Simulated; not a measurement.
## From a trial cell to the properties of CmTe₂ (CdI2-type structure)

Level of theory: DFT, PBE+U (U_eff = 4 eV on Cm 5f), scalar-relativistic, collinear spin; plane waves to 420 eV with PAW datasets, 8×8×2 k-mesh, Gaussian smearing of 0.05 eV; PAW files: the program's generated set soft_2.

The structure was built from a prototype; whether the compound forms in it isn't claimed.

The start:

```
Cm Te
1.0
     4.58475    0.00000    0.00000
    -2.29237    3.97051    0.00000
     0.00000    0.00000    7.39615
Cm Te
1 2
Direct
  0.00000 0.00000 0.00000
  0.33333 0.66667 0.25200
  0.66667 0.33333 0.74800
```

Moments typed, the run going on from the state of an earlier one (μB, in the order of the atoms): 6.0, 0.0, 0.0.

The first steps of the search for zero pressure:

| run | level | k-mesh | kind | V (Å³/atom) | P (GPa) | gap on the mesh (eV) | largest moment (μB) |
| --- | --- | --- | --- | --- | --- | --- | --- |
| 1 | PBE+U | 6×6×4 | fixed cell | 44.88 | -3.3 | metal | 6.94 |

Question: At which volume does PBE+U reach zero pressure?

Answer: 37.90 Å³/atom, about 15.5 % under the start.

The steps that followed:

| run | level | k-mesh | kind | V (Å³/atom) | P (GPa) | E − E(final) (meV/atom) | gap on the mesh (eV) | largest moment (μB) |
| --- | --- | --- | --- | --- | --- | --- | --- | --- |
| 2 | PBE+U | 6×6×4 | shape and atoms relaxed, volume fixed | 44.88 | -0.5 | – | metal | 6.88 |
| 3 | PBE+U | 6×6×4 | shape and atoms relaxed, volume fixed | 44.70 | -0.3 | – | metal | 6.88 |
| 4 | PBE+U | 6×6×4 | shape and atoms relaxed, volume fixed | 44.40 | -0.3 | – | metal | 6.88 |
| 5 | PBE+U | 6×6×4 | shape and atoms relaxed, volume fixed | 43.17 | -0.3 | – | metal | 6.88 |
| 6 | PBE+U | 6×6×4 | shape and atoms relaxed, volume fixed | 41.02 | -0.6 | – | metal | 6.88 |
| 7 | PBE+U | 6×6×4 | shape and atoms relaxed, volume fixed | 38.97 | -0.4 | – | metal | 6.89 |
| 8 | PBE+U | 6×6×4 | shape and atoms relaxed, volume fixed | 37.02 | 0.3 | – | metal | 6.88 |
| 9 | PBE+U | 6×6×4 | shape and atoms relaxed, volume fixed | 37.75 | 0.0 | – | metal | 6.88 |
| 10 | PBE+U | 8×8×4 | shape and atoms relaxed, volume fixed | 37.75 | 0.0 | 4.0 | metal | 6.88 |
| 11 | PBE+U | 8×8×2 | shape and atoms relaxed, volume fixed, new magnetic order | 37.75 | 0.0 | 0.0 | metal | 6.89 |
| 12 | PBE+U | 8×8×2 | shape and atoms relaxed, volume fixed, new magnetic order | 37.90 | 0.0 | 0.0 | metal | 6.89 |

The cell is relaxed to zero pressure at this level.

The final structure (symmetry read at 0.01 Å). It takes space group P-3m1 (No. 164, trigonal). Conventional cell: a = 4.508 Å, b = 4.508 Å, c = 6.462 Å, α = 90.00°, β = 90.00°, γ = 120.00°. Around Cm (site symmetry -3m) lie 6 Te at 3.12 Å. Te (site symmetry 3m) is surrounded by 3 Cm at 3.12 Å. (Shells end 15 % past the nearest neighbour.)

- Of 6 converged starts of the open shells, 6 reached the lowest state found.
- Among 5 magnetic starts the lowest energy, to 0.5 meV/atom, came from: antiferromagnetic, doubled cell, propagation vector (0, 0, 1/2). The next state (ferromagnetic) lies 2.9 meV/atom higher.
- At the final geometry the gap, band path included, is zero (metallic) and the site spin moments are Cm 6.89, -6.89; Te -0.19, 0.19 μB.
- The runs in the table took roughly 40 core-minutes.

**Why it comes out so.**

Formal charges Cm⁴⁺, Te²⁻ leave Cm⁴⁺ with an open 5f⁶ shell. The run still finds no gap: within 0.1 eV of the Fermi level the projected states are 87 % Te 5p.

Bader charges against formal ones: Cm +1.50 (+4), Te −0.75 (−2). The cations give up 37 % of the formal charge; Bader charges stay under formal ones because the anions' density reaches into the cations' basins, the more so the higher the formal charge and the softer the anion.

Spin–orbit coupling, which matters for such heavy elements, is left out. The run wasn't fully tested for a lower electronic state. Site moments are of spin, integrated over atomic spheres. The structure is layered, and this functional has no dispersion term, so the layers' spacing is poorly fixed, often too long, and so is what hangs on it.
